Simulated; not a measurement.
CuCl (zinc blende, F-43m), a = 5.290 Å, b = 5.290 Å, c = 5.290 Å, α = 90.00°, β = 90.00°, γ = 90.00°; the cell used has 2 atoms.

Relaxed with PBEsol.

**Question.** Give the optical modes at the zone centre with their infrared activity from DFPT, PBEsol (plane waves, PAW).

**Answer.** Transverse frequencies, without the LO–TO term; a row sums one degenerate level.

| ω (cm⁻¹) | degeneracy | IR ((D/Å)²/amu) | activity | symmetry |
|---|---|---|---|---|
| 168 | 3 | 3.37 | IR | T2 |

**Question.** How high does the top mode go among those that the LO–TO term moves?

**Answer.** 200 cm⁻¹ for q along x.

The cell was relaxed with PBEsol under the symmetry of its start; phonons on a q-mesh show no instability. No spin polarisation was allowed.

Potentials: the earlier of the program's two PAW sets. The files were generated under PBE; for other functionals the program regenerates the frozen cores, and for LDA and PBEsol the local potential too.
